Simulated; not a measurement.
**Be2C, a database entry at a rescaled volume**

```
CELL_PARAMETERS angstrom
0.00000 2.19440 2.19440
2.19440 0.00000 2.19440
2.19440 2.19440 0.00000
ATOMIC_POSITIONS crystal
Be 0.25000 0.25000 0.25000
Be 0.75000 0.75000 0.75000
C 0.00000 0.00000 0.00000
```

The numbers come from plane-wave PAW DFT: PBE, no spin polarisation, 420 eV, 10×10×10 Γ-centred k points, fermi-dirac occupations (width 0.1 eV). Nothing was relaxed.

**Electronic structure.** The gap is 1.15 eV, indirect (the least direct gap found is 4.06 eV). A semilocal functional usually gives too small a gap.
**Stress.** The pressure is -7.8 GPa (compression positive), so with the atoms held at these fractions the cell would first shrink.
**Formation energy.** -0.23 eV an atom against the elements' usual phases (free molecules for gases, crystals otherwise, with no correction for O₂ or N₂), so it is bound against them; other compounds may still compete. Relaxing would lower it.

Origin: a database entry at a rescaled volume.

Time and hardware: the run behind this (3 atoms in its input, 3 SCF iterations) took 21 s on one thread (processor not recorded). The program was a development build.
